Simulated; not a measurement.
Input:

Input:
```yaml
crystal:
  lattice:
    - [3.3075471254, 0.0, 0.0]
    - [-1.6537735627, 2.8644198348, 0.0]
    - [0.0, 0.0, 5.5914109171]
  atoms:
    - { symbol: In, position: [0.3333333333, 0.6666666667, 0.25] }
    - { symbol: In, position: [0.6666666667, 0.3333333333, 0.75] }
kpoints:
  mp_grid: { grid: [14, 14, 8] }
  band_path:
    path:
      - [[0.0, 0.0, 0.0], [0.5, 0.0, 0.0], [0.3333333333, 0.3333333333, 0.0], [0.0, 0.0, 0.0], [0.0, 0.0, 0.5], [0.5, 0.0, 0.5], [0.3333333333, 0.3333333333, 0.5], [0.0, 0.0, 0.5]]  # Γ-M-K-Γ-A-L-H-A
      - [[0.5, 0.0, 0.5], [0.5, 0.0, 0.0]]  # L-M
      - [[0.3333333333, 0.3333333333, 0.5], [0.3333333333, 0.3333333333, 0.0]]  # H-K
    npoints: 12
hamiltonian:
  xc: r2scan
  pseudopotentials: { kind: paw }
scf:
  n_extra_bands: 8
  convergence: { dr2_threshold: 0.0000000001 }
  occupations: { method: gaussian, width: 0.1 }
checkpoint: { write: metal.run }
output:
  forces: true
  stress: true
  eigenvalues: true
  cutoff_correction: 700 eV
  dos:
    e_range: [-15.0, 12.0]
    de: 0.05
    nscf_kmesh: { grid: [22, 22, 11] }
    projected: { site_lists: { cell: [In] } }
```

Output (shortened):

```
Pseudopotential: In, paw, valence charge 13
Functional definition: r2SCAN
Crystal: 2 atoms, lattice volume = 52.974 Å³
Basis set: ecut = 500 eV, 1317 PW (Γ), exchange–correlation on 100×100×180 points (64 copies of the dense FFT grid, shifted against one another)
Bands: 21, of which v1, the nominal top of the filled ones, is band 13 counted from 1 (12 counted from 0)
Symmetry: 24 space group operations
Space group: P63/mmc (ITA 194), of the structure as read, at distance tolerance 3.8e-5 Å
k-points: 120 of 1568
SCF iter   1: F=—  HF=-11223.607992 eV  |F-HF|=—  |Δ(HF+E_count)|=         —  Δρ=7.84e-3  dr2=1.76e-2  dr2_τ=2.30e-3  ethr=1.77e-3  ⟨swp⟩=6.1  Hψ=13038  notcnv=0  defer=130
preconditioner: auto → Kerker (q_TF=auto, 2.423 Å⁻¹)
SCF iter   2: F=—  HF=-11223.613875 eV  |F-HF|=—  |Δ(HF+E_count)|=   5.88e-3  Δρ=3.35e-3  dr2=3.26e-3  dr2_τ=1.62e-4  ethr=6.76e-5  ⟨swp⟩=3.0  Hψ=5734  notcnv=0  defer=267
SCF iter   3: F=—  HF=-11223.613744 eV  |F-HF|=—  |Δ(HF+E_count)|=   1.32e-4  Δρ=6.50e-4  dr2=1.66e-4  dr2_τ=3.28e-6  ethr=1.25e-5  ⟨swp⟩=2.8  Hψ=3807  notcnv=0  defer=267
SCF iter   4: F=—  HF=-11223.613877 eV  |F-HF|=—  |Δ(HF+E_count)|=   1.34e-4  Δρ=1.93e-4  dr2=2.52e-5  dr2_τ=4.11e-7  ethr=6.40e-7  ⟨swp⟩=3.0  Hψ=3864  notcnv=0  defer=267
SCF iter   5: F=—  HF=-11223.613902 eV  |F-HF|=—  |Δ(HF+E_count)|=   2.50e-5  Δρ=6.00e-5  dr2=2.13e-6  dr2_τ=5.84e-8  ethr=9.68e-8  ⟨swp⟩=2.5  Hψ=3742  notcnv=0  defer=267
SCF iter   6: F=—  HF=-11223.613905 eV  |F-HF|=—  |Δ(HF+E_count)|=   2.60e-6  Δρ=1.66e-5  dr2=1.28e-7  dr2_τ=1.19e-9  ethr=8.20e-9  ⟨swp⟩=3.0  Hψ=3859  notcnv=0  defer=267
SCF iter   7: F=—  HF=-11223.613905 eV  |F-HF|=—  |Δ(HF+E_count)|=   1.76e-7  Δρ=6.06e-6  dr2=1.26e-8  dr2_τ=2.75e-10  ethr=4.91e-10  ⟨swp⟩=2.8  Hψ=3649  notcnv=0  defer=267
SCF iter   8: F=—  HF=-11223.613905 eV  |F-HF|=—  |Δ(HF+E_count)|=   1.66e-8  Δρ=1.10e-6  dr2=5.11e-10  dr2_τ=2.58e-11  ethr=4.84e-11  ⟨swp⟩=3.0  Hψ=3856  notcnv=0  defer=267
SCF iter   9: F=-11223.613905 eV  HF=-11223.613905 eV  |F-HF|=4.37e-11  |Δ(HF+E_count)|=  8.28e-10  Δρ=1.73e-7  dr2=1.34e-11  dr2_τ=1.74e-13  ethr=1.00e-12  ⟨swp⟩=10.0  Hψ=13676  notcnv=0
SCF 1 converged in 9 iterations: F = -11223.613905 eV  dr2 = 1.34e-11
NSCF: frozen V_eff on 111 k-points
NSCF: frozen V_eff on 312 k-points
SCF converged after 9 iterations
Free energy (F): -11223.613905 eV
Harris-Foulkes:  -11223.613905 eV  (|F-HF|=4.37e-11)
Internal energy: -11223.610153 eV  (E = F + TS)
E sigma→0 (E₀):  -11223.612029 eV
Entropy (-TS):   -0.003752 eV (-1.876 meV/atom)
Estimated correction to a cutoff of 700 eV: -0.000885 eV
Fermi energy:    10.116330 eV
--- Per-component energies (eV) ---
  E_band       = -65.804026
  E_kinetic    = 482.212441
  E_local      = -2169.957372  (includes V_loc(G=0)·N_el)
  E_nonlocal   = 733.080464
  E_hartree    = 852.286043
  E_xc         = -403.048232
  E_vxc        = -215.296215  (∫ρ·V_xc dr)
  E_paw        = -8362.639965  (= ΣΔE_a)
  E_vpaw       = -615.741905  (= ΣTr[D̂ρ^β])
  E_aug_tail   = 0.000016  (compensation charges beyond the density's cutoff)
  E_vtau       = 15.326424  (kinetic-family band-sum trace: ∫τ·v_τ [+ j·A + Jᵃ·Aᵃ] dr)
  E_ewald      = -2357.474639
  E_core_change = 1.931092  (= ΣΔE_core)
  E_smearing   = -0.003752  (= −TS)
  E_closure    = 0.000000  (closes the sum)
  Σ components = -11223.613905   (vs F -11223.613905, Δ=0.00e0)
  [band-id]    e_kinetic+e_local+e_nonlocal+2·e_hartree+e_vxc+e_vpaw+e_augmentation_tail+e_vtau = -65.804062   (vs E_band -65.804026, Δ=-3.53e-5)
--- Forces (eV/Å), atoms counted from 1 ---
  atom   1  In     0.00000000     0.00000000     0.00000000
  atom   2  In     0.00000000     0.00000000     0.00000000
  max |Σ_I F_I| component: 0.00e0 eV/Å
--- Stress (GPa, compression-positive) ---
       -0.000030       0.000000       0.000000
        0.000000      -0.000030       0.000000
        0.000000       0.000000       0.000653
  P = ⅓ Tr σ = 0.0002 GPa (0.002 kbar)
--- Band table (eV; the first three rows and the last of 120) ---
  k-point 0: bands = ["-5.2980", "-5.2505", "-5.1986", "-5.1986", "-5.1729", "-5.1729", "-5.0821", "-5.0821", "-4.9129", "-4.9129", "0.0900", "5.1664", "6.4013", "19.2400", "19.2400", "20.3280", "21.0820", "21.0820", "21.7422", "22.2576", "24.0853"]
  k-point 1: bands = ["-5.2950", "-5.2509", "-5.2026", "-5.2026", "-5.1764", "-5.1764", "-5.0707", "-5.0707", "-4.9168", "-4.9168", "0.1753", "4.3207", "7.4159", "19.0804", "19.3141", "19.3141", "21.0485", "21.0485", "21.8304", "22.2408", "24.5614"]
  k-point 2: bands = ["-5.2870", "-5.2528", "-5.2092", "-5.2092", "-5.1856", "-5.1856", "-5.0430", "-5.0430", "-4.9287", "-4.9287", "0.4327", "3.2227", "9.0190", "16.9833", "19.5295", "19.5295", "20.9200", "20.9200", "21.8926", "22.1929", "24.2397"]
  k-point 119: bands = ["-5.2681", "-5.2681", "-5.1477", "-5.1477", "-5.0957", "-5.0957", "-5.0203", "-5.0203", "-4.9026", "-4.9026", "7.5215", "7.5215", "8.5020", "8.5020", "10.0880", "10.0880", "17.4788", "17.4788", "20.5759", "20.5759", "21.5229"]
```

Cost: very roughly 40 core-seconds on shared cores.

Space group P6_3/mmc (hcp (Mg type)). The workflow started from a Materials Project entry (that database holds measured and hypothetical structures alike); the Crystallography Open Database copy checked does not list it. It is not the phase usual at ambient conditions (space group No. 139). Symmetry was held in the r²SCAN relaxation; its stability against distortions is not shown here. Spin–orbit coupling is left out wherever it is not named.

Potentials: the later of the program's two PAW sets.

The program is a plane-wave DFT code.
